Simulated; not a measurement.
In the unnamed program at the PBEsol level (PAW), Si in the orthorhombic phase (Cmcm; Si on 8f, Si on 8f, Si on 8f) relaxes to a = 3.824 Å, b = 10.696 Å, c = 12.652 Å. Si on 8f has 4 nearest neighbours from 2.35 Å (tetrahedral).

It is gapped at this level: 0.39 eV (indirect). The screened hybrid HSE06 puts the gap at 1.03 eV. The electron mass is 0.13, 0.32, 2.4 mₑ (principal values). The hole mass is 0.14, 0.42, 2.0 mₑ (principal values).

An equation-of-state fit gives a bulk modulus of 80.4 GPa. The elastic constants imply a Debye temperature near 551 K.

The workflow started from a Materials Project entry (that database holds measured and hypothetical structures alike); the Crystallography Open Database copy checked does not list it. It is not the phase usual at ambient conditions (space group No. 227). Symmetry was held in the PBEsol relaxation; its stability against distortions is not shown here.

Potentials: the later of the program's two PAW sets.
